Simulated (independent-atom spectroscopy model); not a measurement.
**X-ray reflectivity of CuO / Nb / SiC**

Calculated: specular X-ray reflectivity by Parratt recursion with Névot-Croce roughness and Henke factors; no beam divergence or background; θ is the grazing angle of incidence, not 2θ. Photon energy 17479.3 eV; layers from the top.

| layer | density (g/cm³) | thickness (nm) | roughness of its top (nm) |
| --- | --- | --- | --- |
| CuO | 6.19 | 7.59 | 0.59 |
| Nb | 7.47 | 25.2 | 0.38 |
| SiC | 3.21 | substrate | 0.18 |

| θ (°) | log₁₀ R |
| --- | --- |
| 0.06 | -0.01 |
| 0.07 | -0.01 |
| 0.08 | -0.02 |
| 0.09 | -0.02 |
| 0.1 | -0.02 |
| 0.11 | -0.03 |
| 0.12 | -0.03 |
| 0.13 | -0.04 |
| 0.14 | -0.05 |
| 0.15 | -0.06 |
| 0.16 | -0.10 |
| 0.17 | -0.30 |
| 0.18 | -1.30 |
| 0.19 | -0.76 |
| 0.2 | -1.34 |
| 0.21 | -1.95 |
| 0.22 | -1.25 |
| 0.23 | -1.29 |
| 0.24 | -1.81 |
| 0.25 | -2.46 |
| 0.26 | -1.77 |
| 0.27 | -1.59 |
| 0.28 | -1.75 |
| 0.29 | -2.27 |
| 0.3 | -2.77 |
| 0.31 | -2.20 |
| 0.32 | -1.98 |
| 0.33 | -2.07 |
| 0.34 | -2.45 |
| 0.35 | -3.27 |
| 0.36 | -2.88 |
| 0.37 | -2.46 |
| 0.38 | -2.40 |
| 0.39 | -2.62 |
| 0.4 | -3.25 |
| 0.41 | -3.90 |
| 0.42 | -3.00 |
| 0.43 | -2.74 |
| 0.44 | -2.78 |
| 0.45 | -3.12 |
| 0.46 | -4.05 |
| 0.47 | -3.71 |
| 0.48 | -3.11 |
| 0.49 | -2.94 |
| 0.5 | -3.04 |
| 0.51 | -3.43 |
| 0.52 | -4.40 |
| 0.53 | -3.81 |
| 0.54 | -3.30 |
| 0.55 | -3.17 |

The reflectivity stays below one half from 0.18° on. Away from its ends the grid shows 8 minima deeper than 0.02 in log₁₀ R, and log₁₀ R is -3.2 at 0.55°.
